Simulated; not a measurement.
CsCl:
```yaml
crystal:
  lattice:
    - [0.00000, 3.36829, 3.36829]
    - [3.36829, 0.00000, 3.36829]
    - [3.36829, 3.36829, 0.00000]
  atoms:
    - { symbol: Cs, position: [0.00000, 0.00000, 0.00000] }
    - { symbol: Cl, position: [0.50000, 0.50000, 0.50000] }
```

Relaxed with LDA.

Problem. Decompose the optical modes at the zone centre into irreducible representations, and say which are infrared and Raman allowed.

Solution. Point group m-3m: Γ_opt = T1u. Infrared: T1u. Raman: none.

Problem. Assign frequencies (DFPT, DFT-LDA with PAW potentials; without the LO–TO term).

Solution. T1u 114 cm⁻¹.

Space group Fm-3m (rock salt). The workflow started from a Materials Project entry (that database holds measured and hypothetical structures alike); the Crystallography Open Database files this formula in space group No. 225, but the cells were not matched. It is not the phase usual at ambient conditions (space group No. 221). The LDA relaxation kept the symmetry of its start; whether a distortion lowers the energy is not shown. Spin–orbit coupling is left out wherever it is not named.

Potentials: the earlier of the program's two PAW sets. The files were generated under PBE; for other functionals the program regenerates the frozen cores, and for LDA and PBEsol the local potential too.
